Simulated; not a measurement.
# Two states of CuF₂

```yaml
crystal:
  lattice:
    - [4.82179, 0.00000, 0.00000]
    - [0.00000, 4.82179, 0.00000]
    - [0.00000, 0.00000, 3.27485]
  atoms:
    - { symbol: Cu, position: [0.00000, 0.00000, 0.00000] }
    - { symbol: Cu, position: [0.50000, 0.50000, 0.50000] }
    - { symbol: F, position: [0.30500, 0.30500, 0.00000] }
    - { symbol: F, position: [0.19500, 0.80500, 0.50000] }
    - { symbol: F, position: [0.69500, 0.69500, 0.00000] }
    - { symbol: F, position: [0.80500, 0.19500, 0.50000] }
```

Level: PBE0; 420 eV; 4×4×6 Γ-centred mesh; fermi-dirac occupations (width 0.1166 eV); the program, fixed geometry.

State A: Cu1 up, Cu2 down (collinear spin). State B: Cu1 up, Cu2 up (collinear spin).

Q: Compare the two self-consistent states.

A: State A is lower by 1.4 meV an atom at zero smearing.

| state | free energy (meV/atom) | largest moment in a small sphere (μB) | net moment (μB/cell) | gap on mesh (eV) | pressure (GPa) | largest force (eV/Å) |
| --- | --- | --- | --- | --- | --- | --- |
| A | 0.0 | 0.86 | 0.00 | 4.22 | -10.1 | 0.78 |
| B | 1.4 | 0.87 | 2.00 | 3.83 | -10.0 | 0.77 |

Origin: a known structure type with other elements, at an estimated volume, so it need not be a known compound. Caveats: atoms or cell far from equilibrium; the exchange threshold is loose for a stress; the SCF threshold is loose for a stress.

Of two timed runs behind this (inputs of 6 atoms), the shorter took 2.4 min of wall time and the longer 3.9 min, on 2 threads (processor not recorded). The program was a development build.
